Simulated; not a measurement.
**Computed properties of TaW**

TaW:
```yaml
crystal:
  lattice:
    - [0.00000, 2.65657, 2.65657]
    - [2.65657, 0.00000, 2.65657]
    - [2.65657, 2.65657, 0.00000]
  atoms:
    - { symbol: Ta, position: [0.00000, 0.00000, 0.00000] }
    - { symbol: W, position: [0.50000, 0.50000, 0.50000] }
```

Space group Fm-3m (No. 225), rock salt; conventional cell a = 5.313 Å, b = 5.313 Å, c = 5.313 Å, α = 90.00°, β = 90.00°, γ = 90.00°.

Method: the unnamed program at the PBEsol level (PAW). Geometry: relaxed at this level of theory. Other levels are named where they apply.

Cell and energy:

```json
{
  "volume_per_atom": "18.75 Å³",
  "density": "16.15 g/cm³",
  "Formation energy from the elements (no fitted shifts)": "1.23 eV/atom"
}
```

Electronic structure:

```json
{
 "electronic_character": "metallic (no gap)",
 "Density of states at the Fermi level": "0.44 states/eV per atom (mean over ±0.08 eV)",
 "Gap with spin–orbit coupling": "none (metallic)"
}
```

Mechanics:

```json
{
  "Bulk modulus (Birch–Murnaghan fit)": "193 GPa",
  "Pressure derivative B′": "4.0",
  "Elastic constants (relaxed ions, GPa)": "C11 = 513, C12 = 32.4, C44 = -91.0",
  "mechanical_stability": "unstable (C has a negative eigenvalue)"
}
```

Phonons:

```json
{
 "highest_zone_centre_frequency": "226 cm⁻¹",
 "zone_centre_stability": "no imaginary mode at Γ"
}
```

The start of the workflow was typed in or built on a structure type; neither database checked (COD, Materials Project) lists it. Its standing as an ambient phase is unchecked. The cell was relaxed with PBEsol under the symmetry of its start. No spin polarisation was allowed. Its formation energy is positive at this level, so the cell may be metastable or incomplete. As this level gives no gap, shear constants depend on the k-mesh and smearing (Fermi–Dirac, 0.1 eV here). As this level gives no gap, phonon frequencies hold no LO–TO term and depend on the k-mesh and smearing (Fermi–Dirac, 0.1 eV here). The references are the lowest solids computed at this level, not always the standard phases. Spin–orbit coupling is left out wherever it is not named.

Potentials: the earlier of the program's two PAW sets. The files were generated under PBE; for other functionals the program regenerates the frozen cores, and for LDA and PBEsol the local potential too.
